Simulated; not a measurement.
Input and command of a calculation (plane waves; scalar-relativistic PAW potentials unless the input names others):

```yaml
crystal:
  lattice:
    - [2.8275692429, 0.0, 0.0]
    - [0.0, 2.8275692429, 0.0]
    - [0.0, 0.0, 3.9775755776]
  atoms:
    - { symbol: Ta, position: [0.5, 0.5, 0.5] }
    - { symbol: Cu, position: [0.0, 0.0, 0.0] }
basis:
  ecutwfc: 420
kpoints:
  mp_grid: { grid: [14, 14, 10], kspacing: 0.3 }
hamiltonian:
  xc: pbe
scf:
  occupations: { method: gaussian, width: 0.1 }
  max_iter: 80
output:
  forces: true
  eigenvalues: true
  stress: true
```

```bash
dft run input.yaml --threads 1 --pin off --max-ram 1331MiB --backend cpu --events-out ev --progress --plain --runs-dir out
```

Will this input run?

The program refuses it, because of a mesh typed together with a spacing (kpoints.mp_grid.kspacing: not typed → 0.3). Without that key it is accepted.

Abridged log:
```
Error: invalid value for `kpoints.mp_grid.kspacing`: mutually exclusive with `grid` — set one or the other
```